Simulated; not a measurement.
Input file for the program:

Input:
```yaml
crystal:
  lattice:
    - [7.0166198663, 0.0, 0.0]
    - [0.0, 4.2772788117, 0.0]
    - [0.0, 0.0, 7.445362195]
  atoms:
    - { symbol: Y, position: [0.9969504469, 0.25, 0.7015657055] }
    - { symbol: Y, position: [0.0030495531, 0.75, 0.2984342945] }
    - { symbol: Y, position: [0.5030495531, 0.75, 0.2015657055] }
    - { symbol: Y, position: [0.4969504469, 0.25, 0.7984342945] }
    - { symbol: Si, position: [0.313106321, 0.25, 0.4121259225] }
    - { symbol: Si, position: [0.686893679, 0.75, 0.5878740775] }
    - { symbol: Si, position: [0.186893679, 0.75, 0.9121259225] }
    - { symbol: Si, position: [0.813106321, 0.25, 0.0878740775] }
    - { symbol: Pt, position: [0.1991586993, 0.25, 0.0843359705] }
    - { symbol: Pt, position: [0.8008413007, 0.75, 0.9156640295] }
    - { symbol: Pt, position: [0.3008413007, 0.75, 0.5843359705] }
    - { symbol: Pt, position: [0.6991586993, 0.25, 0.4156640295] }
kpoints:
  mp_grid: { grid: [6, 10, 6] }
hamiltonian:
  xc: r2scan
  pseudopotentials: { paw: { folder: ./paw }, kind: paw }
scf:
  occupations: { method: gaussian, width: 0.05 }
relax:
  f_tol: 0.01
  max_steps: 60
  cell: { stress_tol: 0.015 }
output: { eigenvalues: true }
```

Output (shortened):

```
Pseudopotential: Y, paw, valence charge 11
Pseudopotential: Si, paw, valence charge 4
Pseudopotential: Pt, paw, valence charge 18
Functional definition: r2SCAN
Crystal: 12 atoms, lattice volume = 223.451 Å³
Basis set: ecut = 500 eV, 5653 PW (Γ), exchange–correlation on 216×128×240 points (64 copies of the dense FFT grid, shifted against one another)
Bands: 80, of which v1, the nominal top of the filled ones, is band 66 counted from 1 (65 counted from 0)
Symmetry: 8 space group operations
Space group: Pnma (ITA 62), of the structure as read, at distance tolerance 6.1e-5 Å
k-points: 96 of 360
SCF 1 converged in 9 iterations: F = -68163.747762 eV  dr2 = 8.03e-8
relax step   1: F+E_penalty+E_count = -68163.74776226 eV  Δ(F+E_penalty+E_count) = +0.000e0 eV  max|allowed force component| = 9.076e-3 eV/Å  Δτ_max = 0.0000 Å  P = -0.009 GPa  Ω = 223.451 Å³  (9 SCF iters, dr2 threshold 1.00e-7 eV, accepted)
Crystal: 12 atoms, lattice volume = 223.323 Å³
Basis set: ecut = 500 eV, 5665 PW (Γ), exchange–correlation on 216×128×240 points (64 copies of the dense FFT grid, shifted against one another)
SCF 2 converged in 6 iterations: F = -68163.748014 eV  dr2 = 4.39e-8
relax step   2: F+E_penalty+E_count = -68163.74801420 eV  Δ(F+E_penalty+E_count) = -2.519e-4 eV  max|allowed force component| = 1.558e-2 eV/Å  Δτ_max = 0.0032 Å  P = +0.066 GPa  Ω = 223.323 Å³  energy of the carried Pulay correction = +4.029e-5 eV  (6 SCF …
Crystal: 12 atoms, lattice volume = 223.463 Å³
SCF 3 converged in 6 iterations: F = -68163.748242 eV  dr2 = 4.59e-9
relax step   3: F+E_penalty+E_count = -68163.74824224 eV  Δ(F+E_penalty+E_count) = -2.280e-4 eV  max|allowed force component| = 4.263e-3 eV/Å  Δτ_max = 0.0024 Å  P = -0.021 GPa  Ω = 223.463 Å³  energy of the carried Pulay correction = -4.530e-6 eV  (6 SCF …
Crystal: 12 atoms, lattice volume = 223.432 Å³
SCF 4 converged in 6 iterations: F = -68163.748265 eV  dr2 = 3.30e-10
relax step   4: F+E_penalty+E_count = -68163.74826453 eV  Δ(F+E_penalty+E_count) = -2.229e-5 eV  max|allowed force component| = 2.279e-3 eV/Å  Δτ_max = 0.0005 Å  P = +0.001 GPa  Ω = 223.432 Å³  energy of the carried Pulay correction = +5.693e-6 eV  (6 SCF …
Crystal: 12 atoms, lattice volume = 223.432 Å³
SCF 5 converged in 6 iterations: F = -68163.748262 eV  dr2 = 6.91e-12
relax step   5: F+E_penalty+E_count = -68163.74826232 eV  Δ(F+E_penalty+E_count) = +2.215e-6 eV  max|allowed force component| = 2.274e-3 eV/Å  Δτ_max = 0.0000 Å  P = +0.001 GPa  Ω = 223.432 Å³  stress off target by 8.37e-3 GPa  SCF on the basis re-selected at …
SCF converged after 6 iterations
Stability not checked: this state was not tested for a lower state beside it, because too few of the mixer's solves of this state at the end of the SCF gave a …
Free energy (F): -68163.748262 eV
Harris-Foulkes:  -68163.748262 eV  (|F-HF|=2.91e-11)
Internal energy: -68163.742615 eV  (E = F + TS)
E sigma→0 (E₀):  -68163.745439 eV
Entropy (-TS):   -0.005647 eV (-0.471 meV/atom)
Fermi energy:    14.646595 eV
--- Per-component energies (eV) ---
  E_band       = -1375.613129
  E_kinetic    = 3827.469147
  E_local      = -10965.978355  (includes V_loc(G=0)·N_el)
  E_nonlocal   = 1004.010441
  E_hartree    = 4215.080758
  E_xc         = -1800.592359
  E_vxc        = -2345.513528  (∫ρ·V_xc dr)
  E_paw        = -51438.214479  (= ΣΔE_a)
  E_vpaw       = -1466.138308  (= ΣTr[D̂ρ^β])
  E_aug_tail   = 0.002967  (compensation charges beyond the density's cutoff)
  E_vtau       = 140.373096  (kinetic-family band-sum trace: ∫τ·v_τ [+ j·A + Jᵃ·Aᵃ] dr)
  E_ewald      = -13003.672725
  E_core_change = -1.848010  (= ΣΔE_core)
  E_smearing   = -0.005647  (= −TS)
  E_closure    =  0.000000  (closes the sum)
  Σ components = -68163.748262   (vs F -68163.748262, Δ=0.00e0)
--- Forces (eV/Å), atoms counted from 1 ---
  atom   1  Y      0.00025552     0.00000000     0.00004087
  atom   2  Y     -0.00025552     0.00000000    -0.00004087
  atom   3  Y     -0.00025552     0.00000000     0.00004087
  atom   4  Y      0.00025552     0.00000000    -0.00004087
  atom   5  Si     0.00006924     0.00000000     0.00227434
  atom   6  Si    -0.00006924     0.00000000    -0.00227434
  atom   7  Si    -0.00006924     0.00000000     0.00227434
  atom   8  Si     0.00006924     0.00000000    -0.00227434
  atom   9  Pt    -0.00050813     0.00000000    -0.00219009
  atom  10  Pt     0.00050813     0.00000000     0.00219009
  atom  11  Pt     0.00050813     0.00000000    -0.00219009
  atom  12  Pt    -0.00050813     0.00000000     0.00219009
  max |Σ_I F_I| component: 6.07e-18 eV/Å
--- Stress (GPa, compression-positive) ---
        0.000640       0.000000       0.000000
        0.000000      -0.006388       0.000000
        0.000000       0.000000       0.008367
  P = ⅓ Tr σ = 0.0009 GPa (0.009 kbar)
--- Band table (eV; the first three rows and the last of 96) ---
  k-point 0: bands = ["-86.2732", "-86.2731", "-86.2731", "-86.2730", "-39.8402", "-39.8400", "-39.8387", "-39.8381", "-39.8297", "-39.8292", "-39.8274", "-39.8271", "-39.7432", "-39.7421", "-39.7385", "-39.7379", "-29.2415", "-29.2231", "-29.2153", …
  k-point 1: bands = ["-86.2732", "-86.2731", "-86.2731", "-86.2730", "-39.8401", "-39.8398", "-39.8388", "-39.8383", "-39.8297", "-39.8292", "-39.8274", "-39.8271", "-39.7431", "-39.7422", "-39.7385", "-39.7379", "-29.2406", "-29.2256", "-29.2130", …
  k-point 2: bands = ["-86.2732", "-86.2731", "-86.2731", "-86.2730", "-39.8398", "-39.8395", "-39.8391", "-39.8386", "-39.8296", "-39.8293", "-39.8273", "-39.8272", "-39.7430", "-39.7424", "-39.7384", "-39.7380", "-29.2382", "-29.2301", "-29.2093", …
  k-point 95: bands = ["-86.2731", "-86.2731", "-86.2731", "-86.2731", "-39.8392", "-39.8392", "-39.8392", "-39.8392", "-39.8298", "-39.8298", "-39.8298", "-39.8298", "-39.7403", "-39.7403", "-39.7403", "-39.7403", "-29.2176", "-29.2176", "-29.2176", …
--- Relaxed structure (4 steps of the walk, 4 accepted, 1 SCFs on fresh bases) ---
  F+E_penalty+E_count = -68163.74826232 eV   max|allowed force component| = 2.274e-3 eV/Å   (the final SCF, on the basis selected at the relaxed cell)
  cell:  # Å, volume = 223.4316 Å³
    - [7.0132547061114145, 0.0, 0.0]
    - [0.0, 4.271300511031712, 0.0]
    - [0.0, 0.0, 7.4587296939546945]
  atoms:
    - { symbol: Y, position: [0.9971682443420627, 0.25, 0.7015801998591] }
    - { symbol: Y, position: [0.00283175565793731, 0.75, 0.2984198001408998] }
    - { symbol: Y, position: [0.5028317556579373, 0.75, 0.20158019985910017] }
    - { symbol: Y, position: [0.49716824434206275, 0.25, 0.7984198001409] }
    - { symbol: Si, position: [0.3129368050329288, 0.25, 0.41201107093416633] }
    - { symbol: Si, position: [0.6870631949670712, 0.75, 0.5879889290658337] }
    - { symbol: Si, position: [0.18706319496707124, 0.75, 0.9120110709341664] }
    - { symbol: Si, position: [0.8129368050329288, 0.25, 0.08798892906583373] }
    - { symbol: Pt, position: [0.1993640253364984, 0.25, 0.08440348284337576] }
    - { symbol: Pt, position: [0.8006359746635016, 0.75, 0.9155965171566245] }
    - { symbol: Pt, position: [0.3006359746635016, 0.75, 0.5844034828433757] }
    - { symbol: Pt, position: [0.6993640253364986, 0.25, 0.4155965171566242] }
```

Cost: roughly 13 core-minutes on shared cores.

The workflow started from a Materials Project entry (that database holds measured and hypothetical structures alike); the Crystallography Open Database copy checked does not list it. With Si and Pt taken as one species the cell comes close to the higher symmetry Imma, but the atoms sit slightly off the positions that it requires. Its standing as an ambient phase is unchecked. The r²SCAN relaxation kept the symmetry of its start; its stability against distortions is not shown here. No spin polarisation was allowed. Spin–orbit coupling is left out wherever it is not named.

Potentials: the earlier of the program's two PAW sets. The files were generated under PBE; for other functionals the program regenerates the frozen cores, and for LDA and PBEsol the local potential too.

The program is a plane-wave DFT code.
